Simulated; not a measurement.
Values for one crystal, relaxed and computed with PBEsol in a plane-wave PAW code; other levels are named.

| Quantity | Value |
|---|---|
| Volume per atom | 20.47 Å³ |
| Electronic character | no gap, with almost no states at the Fermi level (zero-gap or semimetallic) |
| Formation energy from the elements (no fitted shifts) | -154 meV/atom |
| Density of states at the Fermi level | 0.01 states/eV per atom (mean over ±0.08 eV) |
| Bulk modulus (Birch–Murnaghan fit) | 73.9 GPa |
| Pressure derivative B′ | 4.7 |

### Question
Which of these materials gives this?
(A) GaN, P-6m2 (Ga on 1a, N on 1f)
(B) GaAs, P6_222 (Ga on 3d, As on 3c)
(C) GaP, CsCl type
(D) NbAs, I4_1md (Nb on 4a, As on 4a)

### Answer
B, GaAs, P6_222 (Ga on 3d, As on 3c)

The start of the workflow was typed in or built on a structure type; neither database checked (COD, Materials Project) lists it. It is not the phase usual at ambient conditions (space group No. 216). The PBEsol relaxation kept the symmetry of its start; whether a distortion lowers the energy is not shown. The references are the lowest solids computed at this level, not always the standard phases. Scalar-relativistic: spin–orbit coupling is off unless named, which matters more the heavier the elements.

Potentials: the earlier of the program's two PAW sets. The files were generated under PBE; for other functionals the program regenerates the frozen cores, and for LDA and PBEsol the local potential too.
